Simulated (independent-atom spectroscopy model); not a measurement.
**X-ray reflectivity of Rh / SrTiO₃**

Simulated: specular X-ray reflectivity by Parratt recursion with Névot-Croce roughness and Henke factors; no beam divergence or background; θ is the grazing angle of incidence, not 2θ. Photon energy 8047.8 eV; layers from the top.

```
 layer  density (g/cm³)  thickness (nm)  roughness of its top (nm)
    Rh            11.37            2.96                        0.3
SrTiO₃             5.12       substrate                       0.42
```

```csv
θ (°),log₁₀ R
0.1,-0.02
0.15,-0.03
0.2,-0.04
0.25,-0.06
0.3,-0.11
0.35,-0.44
0.4,-0.65
0.45,-0.81
0.5,-0.96
0.55,-1.09
0.6,-1.22
0.65,-1.34
0.7,-1.46
0.75,-1.58
0.8,-1.70
0.85,-1.82
0.9,-1.95
0.95,-2.08
1,-2.21
1.05,-2.35
1.1,-2.49
1.15,-2.64
1.2,-2.80
1.25,-2.97
1.3,-3.14
1.35,-3.32
1.4,-3.51
1.45,-3.69
1.5,-3.85
1.55,-3.96
1.6,-4.01
1.65,-4.01
1.7,-3.99
1.75,-3.96
1.8,-3.93
1.85,-3.91
1.9,-3.90
1.95,-3.90
2,-3.91
2.05,-3.93
2.1,-3.95
2.15,-3.99
2.2,-4.03
2.25,-4.09
2.3,-4.14
2.35,-4.21
2.4,-4.28
2.45,-4.36
2.5,-4.45
2.55,-4.54
2.6,-4.64
2.65,-4.74
2.7,-4.85
2.75,-4.96
2.8,-5.06
2.85,-5.16
2.9,-5.26
2.95,-5.34
3,-5.40
3.05,-5.45
```

The reflectivity stays below one half from 0.35° on. Away from its ends the grid shows 1 minimum deeper than 0.02 in log₁₀ R, and log₁₀ R is -5.4 at 3.05°.
